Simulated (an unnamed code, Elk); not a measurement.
**BePd (Pm-3m): two all-electron programs compared**

```yaml
crystal:
  lattice:
    - [2.81300, 0.00000, 0.00000]
    - [0.00000, 2.81300, 0.00000]
    - [0.00000, 0.00000, 2.81300]
  atoms:
    - { symbol: Be, position: [0.00000, 0.00000, 0.00000] }
    - { symbol: Pd, position: [0.50000, 0.50000, 0.50000] }
```

Cell and positions are as listed in the database, not relaxed. Both programs use LDA, scalar-relativistic bands, a 10×10×10 mesh for the density and a 16×16×16 mesh for the levels. Elk 11.2.3 with local patches: APW+lo, RKmax 7.5, extra and conduction local orbitals on the fine mesh. The unnamed code: LAPW with a basis error target of 1 meV/atom.

(1) How do the interband spectra along x compare, as means of ε₂ over windows of 3 eV (independent particles; Gaussian lines of σ = 0.15 eV in the unnamed code, Lorentzian lines of half width 0.14 eV in Elk)?

## Answers

(1) 

| window (eV) | Elk | unnamed code | unnamed code/Elk |
| --- | --- | --- | --- |
| 3 to 6 | 6.17 | 6.18 | 1.00 |
| 6 to 9 | 4.36 | 4.39 | 1.01 |
| 9 to 12 | 4.49 | 4.61 | 1.03 |
| 12 to 15 | 2.45 | 2.39 | 0.98 |
| 15 to 18 | 1.74 | 1.74 | 1.00 |

Lorentzian tails move some weight between windows, most of all next to a gap or a strong peak.

Known limits: these sums move with the mesh, by several per cent and more for small sheets; Fermi surface not resolved by the mesh.

Wall times with 2 atoms in the input: LDA band structure in the unnamed code, 35 s on one thread of Intel Xeon Platinum 8488C (Sapphire Rapids). Each time covers all that its run computed. The hosts were shared, so the times are rough. The unnamed code was a development build.
